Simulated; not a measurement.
## ZnSnN2 (space group Pna2_1): energy against volume

ZnSnN$_{2}$ (space group Pna2_1)

```
ZnSnN2
1.0
    5.90561     0.00000     0.00000
    0.00000     6.80455     0.00000
    0.00000     0.00000     5.53722
Zn Sn N
4 4 8
Direct
  0.58297   0.87498   0.99893
  0.41703   0.12502   0.49893
  0.91703   0.37498   0.49893
  0.08297   0.62502   0.99893
  0.58738   0.37502   0.99933
  0.41262   0.62498   0.49933
  0.91262   0.87502   0.49933
  0.08738   0.12498   0.99933
  0.58249   0.37401   0.37828
  0.41751   0.62599   0.87828
  0.91751   0.87401   0.87828
  0.08249   0.12599   0.37828
  0.58027   0.87608   0.37345
  0.41973   0.12392   0.87345
  0.91973   0.37608   0.87345
  0.08027   0.62392   0.37345
```

This relaxed cell (volume V₀) is scaled evenly in all directions, its shape held. The atoms relax within the cell's symmetry.

These are PBE (plane waves to 420 eV, PAW, scalar-relativistic) values and carry that method's errors. k mesh 5×4×5 (Γ-centred), Fermi-Dirac smearing 0.05 eV. Energies are smeared free energies. Stress and pressure are positive under compression. With the shape held, the modulus is that of even scaling; a crystal free to change shape is softer. This structure of ZnSnN2 comes from the Materials Project and wasn't matched to a measured cell, so whether it has been observed is unchecked. ZnSnN2 was relaxed with its symmetry unable to fall. The zero of ΔE is the relaxed starting cell.

```json
[
 {"V (Å³/atom)": "12.516", "ΔE (eV/atom)": "0.0697", "P (GPa)": "17.7"},
 {"V (Å³/atom)": "12.748", "ΔE (eV/atom)": "0.0468", "P (GPa)": "14.0"},
 {"V (Å³/atom)": "12.980", "ΔE (eV/atom)": "0.0289", "P (GPa)": "10.7"},
 {"V (Å³/atom)": "13.212", "ΔE (eV/atom)": "0.0157", "P (GPa)": "7.6"},
 {"V (Å³/atom)": "13.444", "ΔE (eV/atom)": "0.0068", "P (GPa)": "4.8"},
 {"V (Å³/atom)": "13.675", "ΔE (eV/atom)": "0.0016", "P (GPa)": "2.3"},
 {"V (Å³/atom)": "13.907", "ΔE (eV/atom)": "0.0000", "P (GPa)": "0.0"},
 {"V (Å³/atom)": "14.139", "ΔE (eV/atom)": "0.0015", "P (GPa)": "-2.1"},
 {"V (Å³/atom)": "14.371", "ΔE (eV/atom)": "0.0060", "P (GPa)": "-4.0"},
 {"V (Å³/atom)": "14.602", "ΔE (eV/atom)": "0.0131", "P (GPa)": "-5.8"},
 {"V (Å³/atom)": "14.834", "ΔE (eV/atom)": "0.0226", "P (GPa)": "-7.3"},
 {"V (Å³/atom)": "15.066", "ΔE (eV/atom)": "0.0342", "P (GPa)": "-8.8"},
 {"V (Å³/atom)": "15.298", "ΔE (eV/atom)": "0.0479", "P (GPa)": "-10.1"}
]
```

What the scan shows:

The pressure at the smallest volume is 17.7 GPa. The energy cost of the largest compression is 69.7 meV/atom. The energy cost of the largest expansion is 47.9 meV/atom, the bulk modulus at fixed cell shape B₀ (third-order Birch-Murnaghan fit) is 132 GPa and the pressure derivative B₀′ (fit) comes out as 4.6. The equilibrium volume of the fit is 13.91 Å³/atom and the pressure for 5 % compression (fit) comes out as 7.6 GPa.

The 13 points together took about 21 core-minutes (a rough figure).

(Under strain, the slope of the energy per volume gives the stress and its curvature an elastic modulus.)
